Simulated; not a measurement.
Input:

Input:
```yaml
crystal:
  lattice:
    - [0.0, 2.1907784834, 2.1907784834]
    - [2.1907784834, 0.0, 2.1907784834]
    - [2.1907784834, 2.1907784834, 0.0]
  atoms:
    - { symbol: C, position: [0.0, 0.0, 0.0] }
    - { symbol: W, position: [0.5, 0.5, 0.5] }
kpoints:
  mp_grid: { grid: [16, 16, 16] }
basis: { xc_grid: 2 }
hamiltonian:
  xc: pbe
  pseudopotentials: { kind: paw }
scf:
  occupations: { method: gaussian, width: 0.05 }
relax:
  f_tol: 0.01
  max_steps: 60
  cell: { stress_tol: 0.03 }
output: { eigenvalues: true }
```

Output (shortened):

```
Pseudopotential: C, paw, valence charge 4
Pseudopotential: W, paw, valence charge 14
Functional definition: PBE
Crystal: 2 atoms, lattice volume = 21.029 Å³
Basis set: ecut = 420 eV, 411 PW (Γ), exchange–correlation on 48×48×48 points (8 copies of the dense FFT grid, shifted against one another)
Bands: 13, of which v1, the nominal top of the filled ones, is band 9 counted from 1 (8 counted from 0)
Symmetry: 48 space group operations
Space group: Fm-3m (ITA 225), of the structure as read, at distance tolerance 2.8e-5 Å
k-points: 145 of 4096
SCF iter   1: F=—  HF=-10635.163729 eV  |F-HF|=—  |Δ(HF+E_count)|=         —  Δρ=5.44e-3  dr2=6.53e-3  ethr=1.77e-3  ⟨swp⟩=5.3  Hψ=21231  notcnv=0  defer=148
automatic band count: the SCF goes on with 17 bands, as 13 were too few: the levels above may hold too much charge
preconditioner: auto → none
SCF iter   2: F=—  HF=-10635.163555 eV  |F-HF|=—  |Δ(HF+E_count)|=   1.74e-4  Δρ=3.92e-3  dr2=3.71e-3  ethr=3.63e-5  ⟨swp⟩=1.0  Hψ=3632  notcnv=0  defer=180
SCF iter   3: F=—  HF=-10635.163053 eV  |F-HF|=—  |Δ(HF+E_count)|=   5.02e-4  Δρ=5.71e-4  dr2=7.70e-5  ethr=2.06e-5  ⟨swp⟩=1.6  Hψ=2342  notcnv=0  defer=180
SCF iter   4: F=—  HF=-10635.163034 eV  |F-HF|=—  |Δ(HF+E_count)|=   1.83e-5  Δρ=1.30e-4  dr2=9.65e-7  ethr=4.28e-7  ⟨swp⟩=2.6  Hψ=3078  notcnv=0  defer=180
iter 5 did not close the SCF: its close was put off for the readings that it lacked (scf_convergence_deferred on its scf_iter line)
SCF iter   5: F=-10635.163036 eV  HF=-10635.163036 eV  |F-HF|=3.60e-8  |Δ(HF+E_count)|=   1.74e-6  Δρ=2.18e-5  dr2=6.51e-8  ethr=5.36e-9  ⟨swp⟩=2.1  Hψ=2871  notcnv=0  defer=180
SCF iter   6: F=-10635.163036 eV  HF=-10635.163036 eV  |F-HF|=3.33e-10  |Δ(HF+E_count)|=   1.39e-8  Δρ=2.07e-6  dr2=7.37e-10  ethr=3.62e-10  ⟨swp⟩=6.0  Hψ=10457  notcnv=0
SCF 1 converged in 6 iterations: F = -10635.163036 eV  dr2 = 7.37e-10
relax step   1: F+E_penalty+E_count = -10635.16303611 eV  Δ(F+E_penalty+E_count) = +0.000e0 eV  max|allowed force component| = 0.0 eV/Å  Δτ_max = 0.0000 Å  P = -0.412 GPa  Ω = 21.029 Å³  (6 SCF iters, dr2 threshold 1.00e-7 eV, accepted)
Crystal: 2 atoms, lattice volume = 20.995 Å³
Bands: 17, of which v1, the nominal top of the filled ones, is band 9 counted from 1 (8 counted from 0)
iter 1 solved again at ethr=2.27e-7 eV; its pass at ethr=3.10e-3 eV (dr2=4.09e-5 eV) is discarded
SCF iter   1: F=—  HF=-10635.163141 eV  |F-HF|=—  |Δ(HF+E_count)|=         —  Δρ=3.93e-4  dr2=4.06e-5  ethr=2.27e-7  ⟨swp⟩=1.0  Hψ=11554  notcnv=0
preconditioner: auto → none
SCF iter   2: F=—  HF=-10635.163133 eV  |F-HF|=—  |Δ(HF+E_count)|=   7.87e-6  Δρ=1.85e-4  dr2=9.41e-6  ethr=2.25e-7  ⟨swp⟩=1.0  Hψ=2465  notcnv=0
iter 3 did not close the SCF: its close was put off for the readings that it lacked (scf_convergence_deferred on its scf_iter line)
SCF iter   3: F=-10635.163131 eV  HF=-10635.163131 eV  |F-HF|=2.72e-9  |Δ(HF+E_count)|=   2.16e-6  Δρ=1.40e-5  dr2=1.95e-8  ethr=5.23e-8  ⟨swp⟩=1.0  Hψ=2473  notcnv=0
iter 4 did not close the SCF: its close was put off for the readings that it lacked (scf_convergence_deferred on its scf_iter line)
SCF iter   4: F=-10635.163131 eV  HF=-10635.163131 eV  |F-HF|=5.20e-10  |Δ(HF+E_count)|=   1.41e-9  Δρ=3.23e-6  dr2=1.66e-9  ethr=1.08e-10  ⟨swp⟩=2.6  Hψ=3626  notcnv=0
iter 5 did not close the SCF: its close was put off for the readings that it lacked (scf_convergence_deferred on its scf_iter line)
SCF iter   5: F=-10635.163131 eV  HF=-10635.163131 eV  |F-HF|=3.64e-12  |Δ(HF+E_count)|=  2.33e-10  Δρ=3.12e-7  dr2=6.58e-12  ethr=9.24e-12  ⟨swp⟩=1.9  Hψ=3065  notcnv=0
SCF iter   6: F=-10635.163131 eV  HF=-10635.163131 eV  |F-HF|=7.28e-12  |Δ(HF+E_count)|=  1.82e-12  Δρ=3.64e-8  dr2=2.37e-13  ethr=1.00e-12  ⟨swp⟩=1.0  Hψ=5510  notcnv=0
SCF 2 converged in 6 iterations: F = -10635.163131 eV  dr2 = 2.37e-13
relax step   2: F+E_penalty+E_count = -10635.16313105 eV  Δ(F+E_penalty+E_count) = -9.494e-5 eV  max|allowed force component| = 0.0 eV/Å  Δτ_max = 0.0000 Å  P = +0.186 GPa  Ω = 20.995 Å³  energy of the carried Pulay correction = +7.071e-5 eV  (6 SCF iters, …
Crystal: 2 atoms, lattice volume = 21.006 Å³
iter 1 solved again at ethr=2.17e-8 eV; its pass at ethr=3.10e-3 eV (dr2=3.91e-6 eV) is discarded
SCF iter   1: F=—  HF=-10635.163117 eV  |F-HF|=—  |Δ(HF+E_count)|=         —  Δρ=1.22e-4  dr2=3.88e-6  ethr=2.17e-8  ⟨swp⟩=1.0  Hψ=11569  notcnv=0
preconditioner: auto → none
SCF iter   2: F=—  HF=-10635.163115 eV  |F-HF|=—  |Δ(HF+E_count)|=   1.22e-6  Δρ=5.70e-5  dr2=9.00e-7  ethr=2.16e-8  ⟨swp⟩=1.0  Hψ=2465  notcnv=0
iter 3 did not close the SCF: its close was put off for the readings that it lacked (scf_convergence_deferred on its scf_iter line)
SCF iter   3: F=-10635.163115 eV  HF=-10635.163115 eV  |F-HF|=2.55e-10  |Δ(HF+E_count)|=   2.07e-7  Δρ=4.32e-6  dr2=1.84e-9  ethr=5.00e-9  ⟨swp⟩=1.0  Hψ=2473  notcnv=0
iter 4 did not close the SCF: its close was put off for the readings that it lacked (scf_convergence_deferred on its scf_iter line)
SCF iter   4: F=-10635.163115 eV  HF=-10635.163115 eV  |F-HF|=4.73e-11  |Δ(HF+E_count)|=  1.27e-10  Δρ=9.95e-7  dr2=1.57e-10  ethr=1.02e-11  ⟨swp⟩=2.7  Hψ=3666  notcnv=0
iter 5 did not close the SCF: its close was put off for the readings that it lacked (scf_convergence_deferred on its scf_iter line)
SCF iter   5: F=-10635.163115 eV  HF=-10635.163115 eV  |F-HF|=3.64e-12  |Δ(HF+E_count)|=  2.18e-11  Δρ=9.55e-8  dr2=6.11e-13  ethr=1.00e-12  ⟨swp⟩=1.5  Hψ=2845  notcnv=0
SCF iter   6: F=-10635.163115 eV  HF=-10635.163115 eV  |F-HF|=3.64e-12  |Δ(HF+E_count)|=  3.64e-12  Δρ=1.26e-8  dr2=2.90e-14  ethr=1.00e-12  ⟨swp⟩=1.0  Hψ=5510  notcnv=0
SCF 3 converged in 6 iterations: F = -10635.163115 eV  dr2 = 2.90e-14
relax step   3: F+E_penalty+E_count = -10635.16311523 eV  Δ(F+E_penalty+E_count) = +1.582e-5 eV  max|allowed force component| = 0.0 eV/Å  Δτ_max = 0.0000 Å  P =  0.000 GPa  Ω = 21.006 Å³  energy of the carried Pulay correction = +4.877e-5 eV  (6 SCF iters, …
Crystal: 2 atoms, lattice volume = 21.006 Å³
iter 1 solved again at ethr=2.03e-8 eV; its pass at ethr=3.10e-3 eV (dr2=3.66e-6 eV) is discarded
SCF iter   1: F=—  HF=-10635.163045 eV  |F-HF|=—  |Δ(HF+E_count)|=         —  Δρ=7.88e-6  dr2=2.54e-9  ethr=2.03e-8  ⟨swp⟩=3.2  Hψ=18284  notcnv=0
preconditioner: auto → none
SCF iter   2: F=—  HF=-10635.163044 eV  |F-HF|=—  |Δ(HF+E_count)|=   8.21e-7  Δρ=3.85e-6  dr2=4.39e-10  ethr=1.41e-11  ⟨swp⟩=2.4  Hψ=3773  notcnv=0
iter 3 did not close the SCF: its close was put off for the readings that it lacked (scf_convergence_deferred on its scf_iter line)
SCF iter   3: F=-10635.163044 eV  HF=-10635.163044 eV  |F-HF|=1.64e-11  |Δ(HF+E_count)|=  6.58e-10  Δρ=4.01e-7  dr2=4.61e-12  ethr=2.44e-12  ⟨swp⟩=2.0  Hψ=3146  notcnv=0
iter 4 did not close the SCF: its close was put off for the readings that it lacked (scf_convergence_deferred on its scf_iter line)
SCF iter   4: F=-10635.163044 eV  HF=-10635.163044 eV  |F-HF|=0.00e0  |Δ(HF+E_count)|=  1.64e-11  Δρ=2.84e-8  dr2=5.30e-14  ethr=1.00e-12  ⟨swp⟩=1.0  Hψ=2465  notcnv=0
iter 5 did not close the SCF: its close was put off for the readings that it lacked (scf_convergence_deferred on its scf_iter line)
SCF iter   5: F=-10635.163044 eV  HF=-10635.163044 eV  |F-HF|=1.82e-12  |Δ(HF+E_count)|=    0.00e0  Δρ=4.17e-9  dr2=3.46e-15  ethr=1.00e-12  ⟨swp⟩=1.0  Hψ=2465  notcnv=0
iter 6 did not close the SCF: its close was put off for the readings that it lacked (scf_convergence_deferred on its scf_iter line)
SCF iter   6: F=-10635.163044 eV  HF=-10635.163044 eV  |F-HF|=0.00e0  |Δ(HF+E_count)|=  1.82e-12  Δρ=5.10e-10  dr2=5.98e-17  ethr=1.00e-12  ⟨swp⟩=1.0  Hψ=2465  notcnv=0
SCF iter   7: F=-10635.163044 eV  HF=-10635.163044 eV  |F-HF|=1.82e-12  |Δ(HF+E_count)|=    0.00e0  Δρ=2.04e-10  dr2=1.02e-17  ethr=1.00e-12  ⟨swp⟩=2.1  Hψ=6097  notcnv=0
SCF 4 converged in 7 iterations: F = -10635.163044 eV  dr2 = 1.02e-17
relax step   4: F+E_penalty+E_count = -10635.16304411 eV  Δ(F+E_penalty+E_count) = +7.111e-5 eV  max|allowed force component| = 0.0 eV/Å  Δτ_max = 0.0000 Å  P = -0.003 GPa  Ω = 21.006 Å³  stress off target by 2.99e-3 GPa  SCF on the basis re-selected at this …
basis re-selected at this cell: Δ(F+E_penalty+E_count) = +7.111e-5 eV, ΔP = -0.003 GPa vs the last step
the relaxation is at rest under the 48 symmetry operations that the run kept from its start: a minimum is not shown …
SCF converged after 7 iterations
Stability not checked: this state was not tested for a lower state beside it, because too few of the mixer's solves of this state at the end of the SCF gave a …
Free energy (F): -10635.163044 eV
Harris-Foulkes:  -10635.163044 eV  (|F-HF|=1.82e-12)
Internal energy: -10635.161310 eV  (E = F + TS)
E sigma→0 (E₀):  -10635.162177 eV
Entropy (-TS):   -0.001734 eV (-0.867 meV/atom)
Fermi energy:    21.912250 eV
--- Per-component energies (eV) ---
  E_band       = -60.320919
  E_kinetic    = 541.771575
  E_local      = -657.599478  (includes V_loc(G=0)·N_el)
  E_nonlocal   = 26.324515
  E_hartree    = 230.148911
  E_xc         = -316.045577
  E_vxc        = -299.795492  (∫ρ·V_xc dr)
  E_paw        = -8661.348992  (= ΣΔE_a)
  E_vpaw       = -131.319798  (= ΣTr[D̂ρ^β])
  E_aug_tail   = -0.000064  (compensation charges beyond the density's cutoff)
  E_ewald      = -1798.412201
  E_smearing   = -0.001734  (= −TS)
  E_closure    =  0.000000  (closes the sum)
  Σ components = -10635.163044   (vs F -10635.163044, Δ=0.00e0)
  [band-id]    e_kinetic+e_local+e_nonlocal+2·e_hartree+e_vxc+e_vpaw+e_augmentation_tail = -60.320919   (vs E_band -60.320919, Δ=8.45e-8)
--- Forces (eV/Å), atoms counted from 1 ---
  atom   1  C      0.00000000     0.00000000     0.00000000
  atom   2  W      0.00000000     0.00000000     0.00000000
  max |Σ_I F_I| component: 0.0 eV/Å
--- Stress (GPa, compression-positive) ---
       -0.002987       0.000000       0.000000
        0.000000      -0.002987       0.000000
        0.000000       0.000000      -0.002987
  P = ⅓ Tr σ = -0.0030 GPa (-0.030 kbar)
--- Band table (eV; the first three rows and the last of 145) ---
  k-point 0: bands = ["-53.5031", "-17.5332", "-17.5332", "-17.5332", "6.0285", "19.1004", "19.1004", "19.1004", "20.7986", "20.7986", "20.7986", "20.9007", "20.9007", "28.3430", "31.5416", "45.0231", "45.0231"]
  k-point 1: bands = ["-53.5017", "-17.5569", "-17.5357", "-17.5357", "6.1388", "18.6915", "19.0077", "19.0077", "19.8621", "19.8621", "20.9796", "22.1454", "22.1454", "28.5575", "31.8018", "43.6699", "44.3790"]
  k-point 2: bands = ["-53.4976", "-17.6239", "-17.5429", "-17.5429", "6.4622", "17.7995", "18.2965", "18.2965", "19.7930", "19.7930", "21.2742", "23.5611", "23.5611", "29.1152", "32.5143", "41.5598", "42.8361"]
  k-point 144: bands = ["-53.4527", "-17.9079", "-17.9079", "-17.7510", "9.1594", "15.5357", "15.7909", "15.7909", "22.3480", "22.3480", "24.1526", "25.3551", "26.7815", "33.7200", "34.6684", "34.6684", "37.7342"]
--- Relaxed structure (3 steps of the walk, 3 accepted, 1 SCFs on fresh bases) ---
  F+E_penalty+E_count = -10635.16304411 eV   max|allowed force component| = 0.0 eV/Å   (the final SCF, on the basis selected at the relaxed cell)
  cell:  # Å, volume = 21.0058 Å³
    - [0.0, 2.1899596030410446, 2.1899596030410446]
    - [2.1899596030410446, 0.0, 2.1899596030410446]
    - [2.1899596030410446, 2.1899596030410446, 0.0]
  atoms:
    - { symbol: C, position: [0.0, 0.0, 0.0] }
    - { symbol: W, position: [0.5, 0.5, 0.5] }
```

Cost: about 17 core-seconds (a rough figure) on shared cores.

The cell is a constructed one: a structure type filled with these elements; the Crystallography Open Database copy checked does not list it. It is not the phase usual at ambient conditions (space group No. 187). Symmetry was held in the PBE relaxation; whether a distortion lowers the energy is not shown. No spin polarisation was allowed. Its formation energy is positive at this level, so the cell may be metastable or incomplete. Scalar-relativistic: spin–orbit coupling is off unless named, which matters more the heavier the elements.

Potentials: the later of the program's two PAW sets.

The program is a plane-wave DFT code.
